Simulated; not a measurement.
With PBEsol (plane waves, PAW), ZrO2 in the orthorhombic phase (Pca2_1; Zr on 4a, O on 4a, O on 4a) relaxes to a = 5.257 Å, b = 5.050 Å, c = 5.070 Å. O on 4a has 3 nearest neighbours from 2.03 Å (trigonal planar). Against the elements it lies at -3.46 eV/atom, with no fitted shifts.

It is gapped at this level: 3.86 eV (indirect). HSE06 on the same cell gives 5.54 eV. Gap from PBEsol with spin–orbit coupling: 3.84 eV. Electrons at the band edge weigh 1.2, 2.1, 3.3 mₑ (principal values).

The PBEsol relaxation kept the symmetry of its start. No spin polarisation was allowed. The references are the lowest solids computed at this level, not always the standard phases (solids in place of the gases). Spin–orbit coupling is left out wherever it is not named.

Potentials: the later of the program's two PAW sets.
